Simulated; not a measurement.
# Bi2Se3 — Bi-209 NMR of the central transition

Cell: a computed structure from the Materials Project (it need not be an observed phase) whose atoms were relaxed with PBE, the cell held.

```yaml
crystal:
  lattice:
    - [2.09568, 1.20994, 9.97623]
    - [-2.09568, 1.20994, 9.97623]
    - [0.00000, -2.41989, 9.97623]
  atoms:
    - { symbol: Bi, position: [0.39818, 0.39818, 0.39818] }
    - { symbol: Bi, position: [0.60182, 0.60182, 0.60182] }
    - { symbol: Se, position: [0.00000, 0.00000, 0.00000] }
    - { symbol: Se, position: [0.21632, 0.21632, 0.21632] }
    - { symbol: Se, position: [0.78368, 0.78368, 0.78368] }
```

Sites (sets of like atoms) are named by element and the number of their first atom in this list.

Method: Kohn–Sham DFT, LDA, plane waves and PAW, scalar-relativistic, 420 eV cutoff, Γ-centred 8×8×8 k-points, Fermi–Dirac smearing 0.02 eV.

Bi-209 has I = 9/2 and Q = -516.0 mb (Pyykkö 2018); at 21.1 T its Larmor frequency is ν₀ = 146.9 MHz (from the bare nuclear moment; shielding lowers the observed one by a per cent or two). Only the quadrupole interaction is simulated: positions count from each site's isotropic chemical shift, and J coupling is left out, as are shift anisotropy and dipolar coupling, which fast spinning averages.

Q: Simulate the second-order pattern (fast magic-angle spinning, Gaussian broadening 0.02 kHz) of site Bi (6 Se at 2.88–3.10 Å).

A: The calculation gives C_Q = -4.08 MHz and η = 0.00, so ν_Q = 0.170 MHz and the centre of gravity lies at -1.07 ppm (-0.157 kHz).

```csv
offset (kHz),height
-0.4083,0
-0.3963,2
-0.3843,5
-0.3723,6
-0.3602,6
-0.3482,6
-0.3362,6
-0.3242,6
-0.3121,7
-0.3001,7
-0.2881,7
-0.2761,7
-0.2640,12
-0.2520,44
-0.2400,81
-0.2280,69
-0.2159,53
-0.2039,47
-0.1919,44
-0.1799,42
-0.1679,41
-0.1558,41
-0.1438,42
-0.1318,43
-0.1198,45
-0.1077,49
-0.0957,54
-0.0837,65
-0.0717,90
-0.0596,100
-0.0476,40
-0.0356,4
```

An axis of threefold or higher order runs through Bi, so V_zz lies along it and η is zero.

Spin–orbit coupling is left out, which by the program's warning shifts gradients at and beside heavy atoms such as Bi by some per cent, and by up to a factor of two. Newer work puts Q(²⁰⁹Bi) near −420 mb, which would lower these couplings by about a fifth. With a gap of 0.3 eV on this mesh, small gradients can still move by 0.1 × 10²¹ V/m² or more as the k-mesh gets denser.

Hardware: 4 threads of Intel Xeon 6975P-C (Granite Rapids) (x86_64; 44 cores open to the job, memory cap 10.0 GiB, no GPU), a shared host with a load of 0.4 a core. Wall time 4.7 s, CPU time 16 s, peak memory 0.79 GiB.
